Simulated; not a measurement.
An input:

Input:
```yaml
crystal:
  lattice:
    - [2.8448659391, 0.0, 0.0]
    - [0.0, 2.8448659391, 0.0]
    - [0.0, 0.0, 2.8448659391]
  atoms:
    - { symbol: Fe, position: [0.0, 0.0, 0.0] }
    - { symbol: Co, position: [0.5, 0.5, 0.5] }
kpoints:
  mp_grid: { grid: [14, 14, 14] }
  band_path:
    path:
      - [[0.0, 0.0, 0.0], [0.0, 0.5, 0.0], [0.5, 0.5, 0.0], [0.0, 0.0, 0.0], [0.5, 0.5, 0.5], [0.0, 0.5, 0.0]]  # Γ-X-M-Γ-R-X
      - [[0.5, 0.5, 0.5], [0.5, 0.5, 0.0]]  # R-M
    npoints: 18
basis: { xc_grid: 2 }
hamiltonian:
  xc: pbe
  pseudopotentials: { kind: paw }
magnetization: { spin_polarized: true }
scf:
  n_extra_bands: 10
  convergence: { dr2_threshold: 0.0000000001 }
  occupations: { method: gaussian, width: 0.1 }
checkpoint: { write: metal.run }
output:
  forces: true
  stress: true
  eigenvalues: true
  cutoff_correction: 700 eV
  dos:
    e_range: [-15.0, 12.0]
    de: 0.05
    nscf_kmesh: { grid: [22, 22, 22] }
    projected: { site_lists: { cell: [Co, Fe] } }
```

### Question
How many symmetry operations and irreducible k-points will the run report?

### Answer
48 operations, 120 of 2744 k-points.

### Question
With a cutoff of 420 eV, how many plane waves at Γ?

### Answer
461.

It took about 29 core-seconds (a rough figure) on shared server cores.

Space group Pm-3m (CsCl type). Symmetry was held in the PBE relaxation. The run started spin-polarised, with site moments not shown in the input. Spin order of the final state: ferromagnetic, chosen from 5 collinear starts compared on coarse meshes (ties went to the first, and starts can fall back to one state), not a proven ground state. Textbook magnetic order: ferromagnetic.

Potentials: the later of the program's two PAW sets.

The program is a plane-wave DFT code.
